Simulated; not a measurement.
Phonons of a relaxed structure of Sr by density-functional perturbation theory (low response-accuracy setting, no LO–TO term) at Γ and zone-boundary points with q components 0 or ½ of the primitive reciprocal vectors. Computed with r2SCAN (plane waves to 500 eV, PAW, scalar-relativistic). Γ-centred k-mesh 10×10×10, Fermi–Dirac smearing 0.05 eV. The values are rounded to 5 cm⁻¹; in metals and narrow-gap cells they move by 10 % and more with mesh and smearing.

```xyz
1
Lattice="0.0000 3.0499 3.0499 3.0499 0.0000 3.0499 3.0499 3.0499 0.0000" Properties=species:S:1:pos:R:3 pbc="T T T"
Sr     0.0000     0.0000     0.0000
```

Space group Fm-3m (No. 225), fcc (Cu type).

**Question.** Is this structure dynamically stable at those wavevectors?

**Answer.** No instability shows at these points (nothing beyond 15i cm⁻¹, the threshold used here). Other wavevectors were not sampled, so this does not prove stability.

**Question.** Give the phonon wavenumbers.

**Answer.** 
```csv
q,wavenumbers (cm⁻¹; i marks imaginary)
Γ,0 (×3)
"L (½, 0, 0)","45 (×2), 95"
"X (½, ½, 0)","80 (×2), 105"
```

No spin polarisation in the result.
